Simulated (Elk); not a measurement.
Deep levels in MgTi

```
CELL_PARAMETERS angstrom
2.89434 0.00000 0.00000
-1.44717 2.50657 0.00000
0.00000 0.00000 5.25892
ATOMIC_POSITIONS crystal
Mg 0.00000 0.00000 0.00000
Ti 0.66667 0.33333 0.50000
```

Atom numbers follow the list: Mg1, Ti2.

Structure from Materials Project entry mp-1094894 (possibly hypothetical), not relaxed further.

These are results of DFT, PBE, all-electron APW+lo, Dirac cores, scalar-relativistic bands in Elk 11.2.3 with local patches, not measurements.

Settings: a Γ-centred 11×11×6 k mesh, Fermi–Dirac smearing of 0.0272 eV, R·Kmax = 8 on the mean sphere radius, lmax = 10, no spin polarisation; Elk's stock basis has no local orbital for empty d or f shells, so empty levels can lie too high; no run of a second program bears this one out, and levels, gaps and moments can depend on Elk's basis and start.

Levels are Kohn–Sham eigenvalues in eV below the Fermi level. Cores are solved by the Dirac equation on point nuclei, without Breit or QED terms; the bands are scalar-relativistic. These are initial-state values: measured binding energies are usually larger (except deep s levels of the heaviest atoms), while splittings and shifts carry over better.

Mg1 (sphere radius 2.20 bohr, 10.57 e inside): 1s 1254.76

Question: List the core levels of Ti2.

Answer: 1s 4862.2, 2s 530.97, 2p1/2 442.15, 2p3/2 436.37.

Shifts from these values (positive: deeper below the Fermi level) under changes of the run:

```csv
change,Mg1 1s (eV),Ti2 1s (eV),Ti2 2p3/2 (eV)
functional AM05,-5.67,?,-0.52
functional PBEsol,?,-6.00,-0.36
```

Question: Give the missing entry: row "functional PBEsol", column "Mg1 1s (eV)".

Answer: -3.08.

Question: Fill in "Ti2 1s (eV)" for the row "functional AM05".

Answer: -11.77.

Time and hardware: 3 timed runs behind this (inputs of 2 atoms) took 51 s to 2.1 min of wall time each, on one thread of Arm Neoverse N1 or Arm Neoverse V1 (where recorded). Launch command of the longest: `OMP_NUM_THREADS=1 elk`. Some hosts were shared with other jobs, which can slow a run.
